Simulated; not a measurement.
The relaxed structure here is a generated cell of AlOs: the first start was made by a random draw of sites in a space group, and the end was not matched to a known phase here, so it may be hypothetical.

One stationary structure of AlOs. Space group P4₂/mmc (No. 131). Computed with PBEsol (plane waves to 420 eV, PAW, scalar-relativistic).

Space group P4₂/mmc (No. 131); a = b = 2.6549 Å, c = 8.8697 Å, α = β = γ = 90.00°

| atom | site | symmetry | x | y | z |
|---|---|---|---|---|---|
| Al | 2e | -4m2 | 0.0000 | 0.0000 | 0.2500 |
| Os | 2c | mmm. | 0.0000 | 0.5000 | 0.0000 |

```json
{
 "volume_per_atom": "15.63 Å³",
 "band_gap": "no gap (metallic)",
 "Density of states at the Fermi level": "about 1.2 states/eV/atom (0.05 eV Fermi–Dirac broadening, 17×17×6 k-mesh)",
 "shortest_distances": "Al–Os 2.58 Å; Os–Os 2.65 Å; Al–Al 2.65 Å",
 "k-mesh": "17×17×6"
}
```

No spin polarisation in the result.

The run could not lose the symmetry of its start: the end is stationary, and may be a saddle point rather than a minimum.
